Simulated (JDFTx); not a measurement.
```yaml
surface: Ca(110)
bulk: Ca, I4/mmm, lattice of mp-21 (not re-optimised)
slab: 4 atoms in 4 planes, 1x1, 9.3 Å between the outermost planes
in-plane cell: 3.814 × 3.814 Å, 13.72 Å²
cell_height: 25.3 Å
sampling: 6×6×1 k mesh, Fermi smearing 0.01 Ha, no spin polarisation
```

This isn't the element's usual form at ambient conditions.

Computed with a modified build of JDFTx: PBE, GBRV ultrasoft potentials, plane waves to 20/100 Ha. Vacuum. The outer atoms relax from bulk positions, keeping the cell's symmetry; the lattice is not PBE's own optimum in this code, and that strain can shift the moves by a few hundredths of an ångström. Input:

```
lattice \
  7.2079426540 -2.4026475513 0.0000000000 \
  0.0000000000 6.7957135075 0.0000000000 \
  0.0000000000 0.0000000000 47.8100709530
coords-type Lattice
ion Ca 0.5000000000 0.5000000000 -0.1846450050 1
ion Ca 0.0000000000 0.0000000000 -0.0615483350 0
ion Ca 0.5000000000 0.5000000000 0.0615483350 0
ion Ca 0.0000000000 0.0000000000 0.1846450050 1
ion-species pseudo/ca_pbe_v1.upf
elec-cutoff 20 100
elec-ex-corr gga-PBE
coulomb-interaction Slab 001
coulomb-truncation-embed 0 0 0
kpoint-folding 6 6 1
elec-smearing Fermi 0.01
lcao-params 10
elec-n-bands 30
electronic-scf nIterations 100 energyDiffThreshold 1e-07
ionic-minimize nIterations 10 energyDiffThreshold 1e-5 knormThreshold 4e-4
dump-name vac.$VAR
dump End State Ecomponents EigStats BandEigs Forces ElecDensity IonicPositions Fillings Kpoints Dtot
```

### Question
How far do the free atoms of the upper face move along the normal, and how much energy is released?

### Answer
Ca (atom 4) -0.08 Å (positive: outward). The free energy falls by 0.009 eV per cell, 5 mJ/m².
